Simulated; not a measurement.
Here is the system:

GaSb in space group P-6m2 (No. 187; Ga on 1a, Sb on 1f), a = b = 3.903 Å, c = 3.601 Å, α = β = 90.00°, γ = 120.00°.

This is the PBEsol-relaxed structure.

Q: All from DFT-PBEsol with PAW potentials, unless another level is named. Estimate the electronic character.

A: metallic (no gap).

Q: Predict the formation energy from the elements (no fitted shifts).

A: 0.087 eV/atom.

Q: Predict the gap with spin–orbit coupling.

A: none (metallic).

A made-up cell: these elements were put on the sites of a structure type; neither database checked (COD, Materials Project) lists it. It is not the phase usual at ambient conditions (space group No. 216). The PBEsol relaxation kept the symmetry of its start; whether a distortion lowers the energy is not shown. The references are the lowest solids computed at this level, not always the standard phases. Spin–orbit coupling is left out wherever it is not named.

Potentials: the earlier of the program's two PAW sets. The files were generated under PBE; for other functionals the program regenerates the frozen cores, and for LDA and PBEsol the local potential too.
